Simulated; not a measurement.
TeO$_{2}$ in space group P4_2/nmc (No. 137; Te on 2a, O on 4d), DFT-PBE with PAW potentials, all energies at zero smearing, with the estimated change up to a 700 eV cutoff added, with one set of potentials and settings (totals compare only within such a set). Cell of 6 atoms (2 Te, 4 O): -16223.747 eV.

```
element                            reference phase  E (eV/atom)
-------  -----------------------------------------  -----------
Te                     P3_221, 3 atoms in the cell   -6979.9590
O        C2/m, 4 atoms in the cell, spin-polarised    -565.0000
```

Formation energy per atom, worked out: (-16223.747 − 2×(-6979.9590) − 4×(-565.0000))/6 = -0.638 eV/atom (-62 kJ per mol of atoms), at 0 K, without zero-point energy or fitted corrections.

A made-up cell: these elements were put on the sites of a structure type; neither database checked (COD, Materials Project) lists it. COD files the formula under space group No. 19, 61, 92, 136, so this cell is another polymorph or a model. Its standing as an ambient phase is unchecked. The cell was relaxed with PBE under the symmetry of its start; whether a distortion lowers the energy is not shown. The references are the lowest solids computed at this level, not always the standard phases (solids in place of the gases). Spin–orbit coupling is left out wherever it is not named.

Potentials: the later of the program's two PAW sets.
